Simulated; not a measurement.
# SBr$_{3}$: what symmetry allows forces and stress to be

```yaml
crystal:
  lattice:
    - [-1.88420, 2.00769, 8.14992]
    - [1.97239, -1.91235, 8.14821]
    - [1.87119, 1.89935, -8.12712]
  atoms:
    - { symbol: S, position: [0.00000, 0.00000, 0.00000] }
    - { symbol: Br, position: [0.72838, 0.30057, 0.52670] }
    - { symbol: Br, position: [0.27162, 0.69943, 0.47330] }
    - { symbol: Br, position: [0.50000, 0.50000, 0.00000] }
```

Computed with an electronic-structure code, DFT PBEsol, scalar-relativistic, plane waves, PAW.

Cutoff 420 eV; k points 10×10×14 on the computed 4-atom cell (Γ-centred); Gaussian smearing, width 0.10 eV; no spin polarisation.

This distorted cell has space group P-1, with 2 operations.

Task: Without a calculation: in which directions can each atom feel a force?

Result: A force must be left unchanged by every operation that keeps its atom in place, so it lies in the space that those operations leave fixed. Atoms that the group maps onto each other feel forces of one size.
```csv
atom,site symmetry,operations at the site,equivalent to atom,allowed force (Cartesian)
S1,-1,2,1,none
Br2,1,1,2,any direction
Br3,1,1,2,any direction
Br4,-1,2,4,none
```

That leaves 3 independent force components of 12. A relaxation in this cell that keeps the symmetry moves the atoms in these directions alone.

Task: And the stress tensor?

Result: It must be invariant under the point group, which leaves 6 independent components.

Task: Do the computed values obey this?

Result: Yes. Forces (eV/Å):
```
S1   0.000  0.000  0.000
Br2 -1.992  1.165 -0.014
Br3  1.992 -1.165  0.014
Br4  0.000  0.000  0.000
```

Stress (GPa, compression positive, xx yy zz yz xz xy): -0.36 3.45 -0.49 0.07 -0.11 0.21. The program imposes the same operations on density, forces and stress, so this confirms the analysis and is no independent test of the calculation.

The cell holds layers, and where no dispersion correction was added their binding is poorly described. Spin polarisation was left out, and a magnetic state may lie lower.

Time and hardware: the PBEsol single point behind this (4 atoms in its input) took 42 s of wall time on one thread (processor not recorded). Launch command: `dft run input.yaml --threads 1 --pin off --max-ram 1331MiB --backend cpu --events-out ev --progress --plain --runs-dir out`. The program was a development build.
